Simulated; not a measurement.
# Settings compared: ThTe

Launch command:

```bash
dft run input.yaml --threads 1 --pin off --max-ram 2560MiB --backend cpu --events-out ev --progress --plain --runs-dir out
```

input.yaml:

```yaml
crystal:
  lattice:
    - [3.79836575, 0.0, 0.0]
    - [0.0, 3.79836575, 0.0]
    - [0.0, 0.0, 3.79836575]
  atoms:
    - { symbol: Th, position: [0.0, 0.0, 0.0] }
    - { symbol: Te, position: [0.5, 0.5, 0.5] }
  symmetry: { tolerance: 0.0003 }
kpoints:
  mp_grid: { grid: [5, 5, 5], shift: [0, 0, 0] }
magnetization:
  spin_polarized: false
scf:
  occupations: { method: fermi_dirac }
hamiltonian:
  pseudopotentials: { kind: paw }
  xc: r2scan
basis:
  ecutwfc: 500
output:
  forces: true
  stress: true
  eigenvalues: true
  write_density: true
  write_potential: true
  elf: true
  volumetric_format: npy
```

Origin of the cell: a database entry, scaled a little.

The smearing width isn't typed, so it takes its default of 0.1 eV.

Output of this run (shortened):

```
Pseudopotentials: kind: paw
Pseudopotential: Th, paw, valence charge 12, recommended cutoff 500 eV (meta_gga), Th.paw
Pseudopotential: Te, paw, valence charge 16, recommended cutoff 500 eV (meta_gga), Te.paw
Functional definition: r2SCAN
  exchange = r2scan_x(k0 = k0, k1 = k1, a1 = a1)
  correlation = r2scan_c
Crystal: 2 atoms, lattice volume = 54.801 Å³
Basis set: ecut = 500 eV, 1357 PW (Γ), exchange–correlation on 120×120×120 points (64 copies of the dense FFT grid, shifted against one another)
Bands: 18, of which v1, the nominal top of the filled ones, is band 14 counted from 1 (13 counted from 0)
Symmetry: 48 space group operations
Space group: Pm-3m (ITA 221), of the structure as read, at distance tolerance 1.1e-3 Å
[… 7 lines left out …]
Initial density: superposition of atomic densities (neutral atoms: chi_scale 0, normalization atom), corrected by the library's trained network
Functional: x = r2scan, c = r2scan; τ floored in thin density (d = 2e-4 eV/Å³)
SCF iter   1: F=—  HF=-20241.710288 eV  Δρ=9.75e-3  dr2=6.29e-2  dr2_τ=7.31e-3
SCF iter   2: F=—  HF=-20241.807694 eV  Δρ=6.02e-3  dr2=2.33e-2  dr2_τ=1.07e-3
SCF iter   3: F=—  HF=-20241.807042 eV  Δρ=9.78e-4  dr2=4.35e-4  dr2_τ=6.20e-5
SCF iter   4: F=—  HF=-20241.807505 eV  Δρ=4.25e-4  dr2=9.39e-5  dr2_τ=9.95e-7
SCF iter   5: F=—  HF=-20241.807569 eV  Δρ=8.52e-5  dr2=4.59e-6  dr2_τ=1.62e-7
SCF iter   6: F=—  HF=-20241.807571 eV  Δρ=2.47e-5  dr2=2.67e-7  dr2_τ=1.29e-8
SCF iter   7: F=-20241.807572 eV  HF=-20241.807572 eV  Δρ=8.72e-6  dr2=3.68e-8  dr2_τ=5.28e-10
SCF 1 converged in 7 iterations: F = -20241.807572 eV  dr2 = 3.68e-8
SCF converged after 7 iterations
Free energy (F): -20241.807572 eV
Harris-Foulkes:  -20241.807572 eV  (|F-HF|=2.51e-8)
Internal energy: -20241.750055 eV  (E = F + TS)
E sigma→0 (E₀):  -20241.778813 eV
Entropy (-TS):   -0.057517 eV (-28.758 meV/atom)
Fermi energy:    16.040595 eV
--- Per-component energies (eV) ---
  E_band       = -179.500856
  E_kinetic    = 409.140283
  E_local      = -1313.684613  (includes V_loc(G=0)·N_el)
  E_nonlocal   = -154.208508
  E_hartree    = 803.815070
  E_xc         = -490.107125
  E_vxc        = -309.854088  (∫ρ·V_xc dr)
  E_paw        = -16762.184316  (= ΣΔE_a)
  E_vpaw       = -435.033167  (= ΣTr[D̂ρ^β])
  E_aug_tail   = -0.000041  (compensation charges beyond the density's cutoff)
  E_vtau       = 16.504868  (kinetic-family band-sum trace: ∫τ·v_τ [+ j·A + Jᵃ·Aᵃ] dr)
  E_ewald      = -2734.953459
  E_core_change = 0.432655  (= ΣΔE_core)
  E_smearing   = -0.057517  (= −TS)
  Σ components = -20241.807572   (vs F -20241.807572, Δ=0.00e0)
--- Forces (eV/Å), atoms counted from 1 ---
  atom   1  Th    -0.000000     0.000000    -0.000000
  atom   2  Te     0.000000    -0.000000     0.000000
  max |Σ_I F_I| component: 0.0 eV/Å
--- Stress (GPa, compression-positive) ---
        5.146368       0.000000       0.000000
       -0.000000       5.146368       0.000000
        0.000000       0.000000       5.146368
  P = ⅓ Tr σ = 5.1464 GPa (51.464 kbar)
```

The same input was run again with these changes:

1. `scf.n_extra_bands` default → 2
2. `basis.xc_grid` default → 4; `scf.n_extra_bands` default → 16; `scf.algorithm` default → direct_min
3. `hamiltonian.pseudopotentials` { kind: paw } → { kind: nc }; `scf.lower_state_search` default → "off"
4. `scf.mixing.algorithm` default → msr1; `scf.mixing.beta` default → 0.7

| run | end | SCF iterations | P (GPa) | max force component (eV/Å) | gap on mesh (eV) | moment (μB) | ΔE(σ→0) (meV/atom) |
| --- | --- | --- | --- | --- | --- | --- | --- |
| base | converged | 7 | 5.15 | 0.000 | none | – | 0 |
| 1 | converged | 7 | 5.15 | 0.000 | none | – | 0.00 |
| 2 | converged | 5 | 5.15 | 0.000 | none | – | 0.00 |
| 3 | converged | 7 | 9.58 | 0.000 | none | – | – |
| 4 | converged | 7 | 5.15 | 0.000 | none | – | 0.00 |

Energies are compared only where functional, datasets, charge and starting cell are the same.

Caveats of the base run: no spin-orbit coupling, though heavy elements are present; the k mesh is coarse if the cell is a metal.

Run 3: the cutoff lies below the datasets' advice.

The base run ran for 5.5 s on 1 thread of Arm Neoverse N1, with other jobs on the host, peak memory 0.42 GiB, from the program's own first density.
